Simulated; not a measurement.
hypothetical InSb (rock salt)

```yaml
crystal:
  lattice:
    - [0.00000, 3.01730, 3.01730]
    - [3.01730, 0.00000, 3.01730]
    - [3.01730, 3.01730, 0.00000]
  atoms:
    - { symbol: Sb, position: [0.00000, 0.00000, 0.00000] }
    - { symbol: In, position: [0.50000, 0.50000, 0.50000] }
```

Equation-of-state scan: isotropic scaling of the cell above, V₀ being its volume. Symmetry pins the atoms to their sites.

All values below come from PBEsol (plane waves to 420 eV, PAW, scalar-relativistic). k mesh 14×14×14 (Γ-centred), Fermi-Dirac smearing 0.05 eV. Energies are smeared free energies. InSb was placed on the rocksalt prototype; in this space group it isn't among the measured cells at hand, so it is a hypothetical phase, unless it forms under other conditions; the measured ambient cells at hand have space group No. 216. InSb was relaxed with its symmetry unable to fall. Spin-orbit coupling is left out, though Sb is heavy. ΔE is measured from the relaxed starting cell. The last digit holds for this mesh only.

```csv
V (Å³/atom),ΔE (meV/atom)
25.822,19.9
26.151,12.5
26.481,6.9
26.810,3.1
27.140,0.8
27.470,0.0
27.799,0.6
28.129,2.5
28.459,5.6
28.788,9.9
29.118,15.1
```

Q: What bulk modulus B₀ follows from a third-order Birch-Murnaghan fit?

A: 56.0 GPa.

Q: What is the fitted pressure derivative B₀′?

A: 4.8.

(Under strain, the slope of the energy per volume gives the stress and its curvature an elastic modulus.)
